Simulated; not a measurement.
A starting guess for Sb:

```
CELL_PARAMETERS angstrom
      0.00000     3.40055     3.40055
      3.40055     0.00000     3.40055
      3.40055     3.40055     0.00000
ATOMIC_POSITIONS crystal
  Sb 0.00000 0.00000 0.00000
  Sb 0.25000 0.25000 0.25000
```

What pressure does PBE in a plane-wave PAW code find here?

3.4 GPa.

Cell and atoms are relaxed under the start's symmetry. What changes?

The volume grows by 9.3 % and the energy changes by -36 meV/atom; space group Fd-3m. Structure at the end of this first relaxation, on a coarse k-mesh:
```
CELL_PARAMETERS angstrom
      0.00000     3.50235     3.50235
      3.50235     0.00000     3.50235
      3.50235     3.50235     0.00000
ATOMIC_POSITIONS crystal
  Sb 0.00000 0.00000 0.00000
  Sb 0.25000 0.25000 0.25000
```

The start of the workflow was typed in or built on a structure type; neither database checked (COD, Materials Project) lists it. It is not the phase usual at ambient conditions (space group No. 166). Symmetry was held in the PBE relaxation; whether a distortion lowers the energy is not shown. Spin–orbit coupling is left out wherever it is not named.

Potentials: the later of the program's two PAW sets.
